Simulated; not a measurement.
MgCN2:
```cif
data_C3Mg3N6
_chemical_formula_sum 'Mg3 C3 N6'
_space_group_name_H-M_alt 'R-3m :H'
_space_group_IT_number 166
_space_group_name_Hall '-R 3 2"'
_cell_length_a 3.26122
_cell_length_b 3.26122
_cell_length_c 14.14616
_cell_angle_alpha 90.000
_cell_angle_beta 90.000
_cell_angle_gamma 120.000
loop_
_atom_site_label
_atom_site_type_symbol
_atom_site_symmetry_multiplicity
_atom_site_Wyckoff_symbol
_atom_site_fract_x
_atom_site_fract_y
_atom_site_fract_z
_atom_site_occupancy
Mg1 Mg 3 a 0.00000 0.00000 0.00000 1
C1 C 3 b 0.00000 0.00000 0.50000 1
N1 N 6 c 0.00000 0.00000 0.41310 1
```
(The calculation used a cell of 4 atoms; values per cell refer to that cell.)

Relaxed with PBEsol.

Question: Give the optical modes at the zone centre with their infrared activity from DFPT, PBEsol (plane waves, PAW).

Answer: Transverse frequencies, without the LO–TO term; a row sums one degenerate level.

| ω (cm⁻¹) | degeneracy | IR ((D/Å)²/amu) | activity | symmetry |
|---|---|---|---|---|
| 255 | 2 | 0.00 | IR-inactive | Eg |
| 299 | 2 | 12.19 | IR | Eu |
| 343 | 1 | 17.75 | IR | A2u |
| 651 | 2 | 3.82 | IR | Eu |
| 1329 | 1 | 0.00 | IR-inactive | A1g |
| 2116 | 1 | 56.60 | IR | A2u |

Question: How high does the top mode go among those that the LO–TO term moves?

Answer: 687 cm⁻¹ for q along x, 687 cm⁻¹ for q along y, 2252 cm⁻¹ for q along z.

The workflow started from a Materials Project entry (that database holds measured and hypothetical structures alike); the Crystallography Open Database copy checked does not list it. Its standing as an ambient phase is unchecked. The cell was relaxed with PBEsol under the symmetry of its start; of distortions, only those at the zone centre were tested.

Potentials: the later of the program's two PAW sets.
